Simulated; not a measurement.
PbI2:
```yaml
crystal:
  lattice:
    - [2.23270, 1.28905, 20.43358]
    - [-2.23270, 1.28905, 20.43358]
    - [0.00000, -2.57810, 20.43358]
  atoms:
    - { symbol: Pb, position: [0.44460, 0.44460, 0.44460] }
    - { symbol: Pb, position: [0.55540, 0.55540, 0.55540] }
    - { symbol: Pb, position: [0.00000, 0.00000, 0.00000] }
    - { symbol: I, position: [0.36377, 0.36377, 0.36377] }
    - { symbol: I, position: [0.63623, 0.63623, 0.63623] }
    - { symbol: I, position: [0.14170, 0.14170, 0.14170] }
    - { symbol: I, position: [0.85830, 0.85830, 0.85830] }
    - { symbol: I, position: [0.25248, 0.25248, 0.25248] }
    - { symbol: I, position: [0.74752, 0.74752, 0.74752] }
```

Relaxed with LDA (plane waves, PAW). Indices refer to the conventional cell of R-3m, a = b = 4.465 Å, c = 61.301 Å, α = β = 90.00°, γ = 120.00°.

Task: Simulate the powder diffraction pattern (neutron, λ = 1.5401 Å; lines above 1 %) up to 2θ = 90°.

Result: Simulated powder pattern, neutron, λ = 1.5401 Å (kinematic, ideal powder, no thermal factors, coherent scattering alone; the 30 strongest lines at most, above 1 %, up to 2θ = 90°):

```tsv
2θ (°)	d (Å)	I/Imax (%)	hkl
12.98	6.811	45	(0009)
24.10	3.688	13	(0 1 -1 5)
25.15	3.538	43	(1 0 -1 7)
25.78	3.452	21	(0 1 -1 8)
27.23	3.271	70	(1 0 -1 10)
28.05	3.177	38	(0 1 -1 11)
30.81	2.899	21	(0 1 -1 14)
32.87	2.722	56	(1 0 -1 16)
37.40	2.402	46	(0 1 -1 20)
39.65	2.270	17	(0 0 0 27)
40.35	2.233	100	(1 1 -2 0)
42.56	2.122	28	(1 1 -2 9)
44.98	2.013	24	(0 1 -1 26)
49.37	1.844	24	(0 2 -2 10)
49.86	1.827	14	(2 0 -2 11)
52.99	1.726	24	(0 2 -2 16)
53.77	1.703	17	(0 0 0 36)
56.18	1.635	23	(2 0 -2 20)
57.86	1.592	54	(1 1 -2 27)
62.00	1.495	14	(2 0 -2 26)
64.57	1.442	17	(2 1 -3 7)
65.59	1.422	31	(2 1 -3 10)
66.00	1.414	18	(1 2 -3 11)
68.65	1.366	33	(2 1 -3 16)
69.32	1.354	69	(1 1 -2 36)
71.42	1.319	32	(1 2 -3 20)
73.36	1.289	39	(3 0 -3 0)
76.61	1.242	21	(1 2 -3 26)
86.78	1.121	32	(3 0 -3 27)+(0 3 -3 27)
87.23	1.116	32	(2 2 -4 0)
```

The workflow started from a Materials Project entry (that database holds measured and hypothetical structures alike); the Crystallography Open Database files this formula in space group No. 166, but the cells were not matched. It is not the phase usual at ambient conditions (space group No. 164). The cell was relaxed with LDA under the symmetry of its start; whether a distortion lowers the energy is not shown. A crystal of weakly bound layers computed without a dispersion correction: the cell and the soft elastic constants depend strongly on that. Scalar-relativistic: spin–orbit coupling is off unless named, which matters more the heavier the elements.

Potentials: the later of the program's two PAW sets.
